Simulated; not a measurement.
InSb (space group Cmcm)

```
CELL_PARAMETERS angstrom
      3.00464    -3.12269     0.00000
      3.00464     3.12269     0.00000
      0.00000     0.00000    17.30877
ATOMIC_POSITIONS crystal
  In 0.06164 0.93836 0.25000
  In 0.93836 0.06164 0.75000
  In 0.39303 0.60697 0.41308
  In 0.60697 0.39303 0.58692
  In 0.60697 0.39303 0.91308
  In 0.39303 0.60697 0.08692
  Sb 0.55919 0.44081 0.25000
  Sb 0.44081 0.55919 0.75000
  Sb 0.89335 0.10665 0.42376
  Sb 0.10665 0.89335 0.57624
  Sb 0.10665 0.89335 0.92376
  Sb 0.89335 0.10665 0.07624
```

The slice is a (001) plane (indices of the conventional cell) through the point (0.607, 0.393, 0.587) (fractional), spanned by u = [110] and v = [1 -1 0] in vectors of this cell: u (6.01 Å) and v (6.25 Å, at 90° to u). It covers one period; positions are fractions (u, v).

Calculation: PBEsol (plane waves to 420 eV, PAW, scalar-relativistic). k mesh 9×9×3. These are valence fields of a PAW run, semicore shells included where kept as valence: close to a nucleus they are smooth pseudo fields. InSb was relaxed with its symmetry unable to fall. Spin-orbit coupling is left out, though Sb is heavy. This structure of InSb comes from the Materials Project and wasn't matched to a measured cell, so whether it has been observed is unchecked; the measured ambient cells at hand have space group No. 216.

Three fields on this plane, each scaled to ten steps between its own extremes (0 low, 9 high; the total valence density on a logarithmic scale, the potential cut 8 eV below its top; x marks points blanked near nuclei; v = 0 in the bottom row):

Map A
```
|xxxxxx76678xxxxxxxxxx87667xxxxx|
|xxxxx865568xxxxxxxxxx865568xxxx|
|xxxxx7544578xxxxxxxx8754457xxxx|
|xxxx754334579xxxxxx975433457xxx|
|xx8753222345789xx9875432223578x|
|6664321111245677776542111123466|
|5543210000124556655421000012345|
|5543210000123445544321000012345|
|6554321000123455554321000123455|
|7765432111234566665432111234567|
|x98765322234679xx97643222356789|
|xxxx865433468xxxxxx864334568xxx|
|xxxxx8654468xxxxxxxx8644568xxxx|
|xxxxx976557xxxxxxxxxx755679xxxx|
|xxxxx986668xxxxxxxxxx866689xxxx|
|xxxxxx86668xxxxxxxxxx86668xxxxx|
|xxxxx986668xxxxxxxxxx866689xxxx|
|xxxxx976557xxxxxxxxxx755679xxxx|
|xxxxx7654468xxxxxxxx8644567xxxx|
|xxxx865333468xxxxxx864333568xxx|
|x98764322234679xx97643222346789|
|7765432111234566665432111234567|
|6554321000123455554321000123455|
|5543210000123445544321000012345|
|5543210000124556655421000012345|
|7665321111345677776543111123566|
|xx8753222345789xx9875432223578x|
|xxxx754334579xxxxxx975433457xxx|
|xxxxx7544578xxxxxxxx8754457xxxx|
|xxxxx865568xxxxxxxxxx865568xxxx|
|xxxxxx76678xxxxxxxxxx87667xxxxx|
|xxxxxx76679xxxxxxxxxx97667xxxxx|
```

Map B
```
|xxxxxx14520xxxxxxxxxx02541xxxxx|
|xxxxx025530xxxxxxxxxx035520xxxx|
|xxxxx0466510xxxxxxxx0156640xxxx|
|xxxx035776400xxxxxx004677530xxx|
|xx0035788863000xx0003688875300x|
|0124678998864200002468899876421|
|4456789999887544445788999987654|
|5667899999987665566789999998766|
|4456789999987654456789999987654|
|0013578999865310013568999875310|
|x00025788864100xx00146888752000|
|xxxx025777410xxxxxx014777520xxx|
|xxxxx0366520xxxxxxxx0256630xxxx|
|xxxxx015540xxxxxxxxxx045510xxxx|
|xxxxx004530xxxxxxxxxx035400xxxx|
|xxxxxx04520xxxxxxxxxx02540xxxxx|
|xxxxx004530xxxxxxxxxx035400xxxx|
|xxxxx015540xxxxxxxxxx045510xxxx|
|xxxxx0366520xxxxxxxx0256630xxxx|
|xxxx025776410xxxxxx014677520xxx|
|x00025788864100xx00146888752000|
|0013578999865310013568999875310|
|4456789999987654456789999987654|
|5567889999987765567789999988765|
|4456789999987654456789999987654|
|0124678999864200002468999876421|
|xx0035788864000xx0004688875300x|
|xxxx036776400xxxxxx004677630xxx|
|xxxxx0466510xxxxxxxx0156640xxxx|
|xxxxx025530xxxxxxxxxx035520xxxx|
|xxxxxx14520xxxxxxxxxx02541xxxxx|
|xxxxxx04420xxxxxxxxxx02440xxxxx|
```

Map C
```
|xxxxxx35897xxxxxxxxxx79853xxxxx|
|xxxxx335897xxxxxxxxxx798533xxxx|
|xxxxx2357886xxxxxxxx6887532xxxx|
|xxxx223457875xxxxxx578754322xxx|
|xx2222223577765xx5677753222222x|
|2222221112467777777764211122222|
|3333210001246778877642100012333|
|6654320000124556655421000023456|
|8887532000123344443321000235788|
|7888864211223222222322112468888|
|x66788753332223xx32223335788766|
|xxxx789754323xxxxxx323457987xxx|
|xxxxx7986433xxxxxxxx3346897xxxx|
|xxxxx699742xxxxxxxxxx247996xxxx|
|xxxxx689742xxxxxxxxxx247986xxxx|
|xxxxxx89742xxxxxxxxxx24798xxxxx|
|xxxxx689742xxxxxxxxxx247986xxxx|
|xxxxx689642xxxxxxxxxx246986xxxx|
|xxxxx7886423xxxxxxxx3246887xxxx|
|xxxx678643323xxxxxx323346876xxx|
|x56677642222223xx32222224677665|
|7777753111122222222221111357777|
|8876531000123333333321000135678|
|6654320000124556655421000023456|
|4443211001246788887642100112344|
|2222321123578887788875321123222|
|xx2223334688766xx6678864333222x|
|xxxx223468976xxxxxx679864322xxx|
|xxxxx2357986xxxxxxxx6897532xxxx|
|xxxxx336898xxxxxxxxxx898633xxxx|
|xxxxxx36997xxxxxxxxxx79963xxxxx|
|xxxxxx35997xxxxxxxxxx79953xxxxx|
```

Assign the maps to these fields: electron localisation function (ELF); valence electron density; electrostatic potential energy of an electron, from the cell's mean.

A is the valence electron density; B is the electrostatic potential energy of an electron, from the cell's mean; C is the electron localisation function (ELF).
